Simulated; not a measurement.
As:
```xyz
1
Lattice="2.7210 0.0000 0.0000 -1.3605 2.3565 0.0000 0.0000 0.0000 26.0000" Properties=species:S:1:pos:R:3 pbc="T T F"
As     0.0000     0.0000    13.0000
```
Free-standing layer in the xy plane with vacuum along z and no interaction between images.

Relaxed with r²SCAN+D4.

All from the unnamed program at the r²SCAN+D4 level (PAW), unless another level is named. Give the electronic character.

metallic.

And the work function?

4.96 eV.

Predict the gap with spin–orbit coupling.

none.

Space group P6/mmm (flat triangular-type). The layer was typed in or built on a layer type; whether it exists free-standing was not checked. It is flat by the symmetry kept. The r²SCAN+D4 relaxation kept the symmetry of its start; its stability against distortions is not shown here. Scalar-relativistic: spin–orbit coupling is off unless named, which matters more the heavier the elements.

Potentials: the later of the program's two PAW sets.
